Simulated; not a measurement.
A starting guess for KTaO3:

```
CELL_PARAMETERS angstrom
      4.02884     0.00000     0.00000
      0.00000     4.02884     0.00000
      0.00000     0.00000     4.02884
ATOMIC_POSITIONS crystal
  K  0.00000 0.00000 0.00000
  Ta 0.50000 0.50000 0.50000
  O  0.00000 0.50000 0.50000
  O  0.50000 0.50000 0.00000
  O  0.50000 0.00000 0.50000
```

Task: What pressure does DFT-LDA with PAW potentials find here?

Result: -11.1 GPa.

Task: Cell and atoms are relaxed under the start's symmetry. What changes?

Result: The volume shrinks by 5.6 % and the energy changes by -27 meV/atom; space group Pm-3m. Structure at the end of this first relaxation, on a 6×6×6 k-mesh:
```
CELL_PARAMETERS angstrom
      3.95200     0.00000     0.00000
      0.00000     3.95200     0.00000
      0.00000     0.00000     3.95200
ATOMIC_POSITIONS crystal
  K  0.00000 0.00000 0.00000
  Ta 0.50000 0.50000 0.50000
  O  0.00000 0.50000 0.50000
  O  0.50000 0.50000 0.00000
  O  0.50000 0.00000 0.50000
```

The LDA relaxation kept the symmetry of its start. The run is not spin-polarised. Spin–orbit coupling is left out wherever it is not named.

Potentials: the later of the program's two PAW sets.
